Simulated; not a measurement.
The relaxed structure here is a generated cell of TiO2: the first start was made by placing the elements on the sites of a structure type, and the end was not matched to a known phase here, so it may be hypothetical. Known forms of TiO2 include space group No. 61, 136, 141.

The end point of a relaxation of TiO2. Space group Fddd (No. 70), AFLOW prototype A2B_oF24_70_e_a (C54, as in TiSi2). Method: PBEsol (plane waves to 420 eV, PAW, scalar-relativistic).

Space group Fddd, origin choice 1 (No. 70); a = 3.7918 Å, b = 6.5317 Å, c = 7.8791 Å, α = 90.00°, β = 90.00°, γ = 90.00°

```csv
atom,site,symmetry,x,y,z
O,16f,.2.,0.0000,0.3201,0.0000
Ti,8a,222,0.0000,0.0000,0.0000
```
(The calculation used a cell of 6 atoms; values per cell refer to that cell.)

For TiO2, the volume per atom comes out as 8.13 Å³ and the band gap is zero (metallic). The density of states at the Fermi level is about 0.25 states/eV/atom (0.05 eV Fermi–Dirac broadening, 15×15×15 k-mesh). The shortest distances is O–Ti 2.09 Å; O–O 2.11 Å; Ti–Ti 2.73 Å. The k-mesh is 15×15×15.

Band energies at high-symmetry points (eV from the Fermi level; labels of this space group; no spin-orbit coupling), from −5 eV up to 2.2 eV:

```
point                                                            energies
-----  ------------------------------------------------------------------
Γ       -3.33 -3.13 -3.10 -1.99 -1.68 -1.08 0.75 0.86 1.53 1.56 1.80 1.98
Y                 -2.31 -2.31 -2.10 -2.10 -0.71 -0.71 0.77 0.77 2.10 2.10
T               -3.99 -3.99 -3.46 -3.46 -2.46 -2.46 -1.04 -1.04 1.41 1.41
Z               -3.90 -3.90 -3.79 -3.79 -2.65 -2.65 -0.56 -0.56 1.26 1.26
Σ0     -4.25 -3.74 -3.40 -3.15 -2.70 -2.16 -0.88 0.21 0.68 1.70 1.91 2.08
U0     -4.25 -3.74 -3.40 -3.15 -2.70 -2.16 -0.88 0.21 0.68 1.70 1.91 2.08
C0              -4.35 -4.35 -3.90 -3.90 -1.84 -1.84 -0.72 -0.72 1.26 1.26
A0              -4.35 -4.35 -3.90 -3.90 -1.84 -1.84 -0.72 -0.72 1.26 1.26
```

No spin polarisation in the result. No Hubbard U is applied.

The run could not lose the symmetry of its start: the end is stationary, and may be a saddle point rather than a minimum.
